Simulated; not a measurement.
TaAg in space group Pmma (No. 51; Ag on 2e, Ta on 2f) under volume change, PBEsol in a plane-wave PAW code, shape and atoms relaxed at each volume.

```json
[
 {"V (Å³/atom)": "15.382", "E − E(relaxed) (meV/atom)": "90.1", "P (GPa)": "20.79"},
 {"V (Å³/atom)": "15.889", "E − E(relaxed) (meV/atom)": "37.6", "P (GPa)": "12.62"},
 {"V (Å³/atom)": "16.397", "E − E(relaxed) (meV/atom)": "8.8", "P (GPa)": "5.76"},
 {"V (Å³/atom)": "16.904", "E − E(relaxed) (meV/atom)": "0.0", "P (GPa)": "0.00"},
 {"V (Å³/atom)": "17.411", "E − E(relaxed) (meV/atom)": "7.9", "P (GPa)": "-4.82"},
 {"V (Å³/atom)": "17.918", "E − E(relaxed) (meV/atom)": "29.7", "P (GPa)": "-8.84"},
 {"V (Å³/atom)": "18.425", "E − E(relaxed) (meV/atom)": "63.1", "P (GPa)": "-12.17"}
]
```

What does a third-order Birch–Murnaghan fit give for V₀, B₀ and B′?

V₀ = 16.90 Å³/atom, B₀ = 175 GPa, B′ = 4.9.

The start of the workflow was typed in or built on a structure type; neither database checked (COD, Materials Project) lists it. Whether it is the stable phase at ambient conditions was not checked. The PBEsol relaxation kept the symmetry of its start; phonons show weakly imaginary modes. No spin polarisation was allowed. Its formation energy is positive at this level, so the cell may be metastable or incomplete. Spin–orbit coupling is left out wherever it is not named.

Potentials: the earlier of the program's two PAW sets. The files were generated under PBE; for other functionals the program regenerates the frozen cores, and for LDA and PBEsol the local potential too.
